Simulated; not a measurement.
Here is the system:

Al2Se3:
```yaml
crystal:
  lattice:
    - [5.97644, 3.42089, 0.00000]
    - [-5.97644, 3.42089, 0.00000]
    - [-3.83018, 0.00000, 6.36860]
  atoms:
    - { symbol: Al, position: [0.36245, 0.44480, 0.87064] }
    - { symbol: Al, position: [0.55520, 0.63755, 0.37064] }
    - { symbol: Al, position: [0.73521, 0.13601, 0.88350] }
    - { symbol: Al, position: [0.86399, 0.26479, 0.38350] }
    - { symbol: Se, position: [0.09101, 0.08805, 0.01314] }
    - { symbol: Se, position: [0.91195, 0.90899, 0.51314] }
    - { symbol: Se, position: [0.41474, 0.75810, 0.98513] }
    - { symbol: Se, position: [0.24190, 0.58526, 0.48513] }
    - { symbol: Se, position: [0.75216, 0.42841, 0.99759] }
    - { symbol: Se, position: [0.57159, 0.24784, 0.49759] }
```

This is the PBE-relaxed structure. Cartesian axes are those of the cell as given.

### Question
All from plane-wave PAW PBE, unless another level is named. Estimate the band gap.

### Answer
1.80 eV (smallest direct gap 1.83 eV).

### Question
What about the formation energy from the elements (no fitted shifts)?

### Answer
-0.84 eV/atom.

### Question
And the conduction-band minimum?

### Answer
at Γ.

### Question
Give the valence-band maximum.

### Answer
on the Γ–C line, 37 % of the way from Γ (k = 0.135, 0.135, 0.000).

Space group Cc. The workflow started from a Materials Project entry (that database holds measured and hypothetical structures alike); the Crystallography Open Database files this formula in space group No. 9, but the cells were not matched. Its standing as an ambient phase is unchecked. The cell was relaxed with PBE under the symmetry of its start; its stability against distortions is not shown here. The references are the lowest solids computed at this level, not always the standard phases. Spin–orbit coupling is left out wherever it is not named.

Potentials: the earlier of the program's two PAW sets.
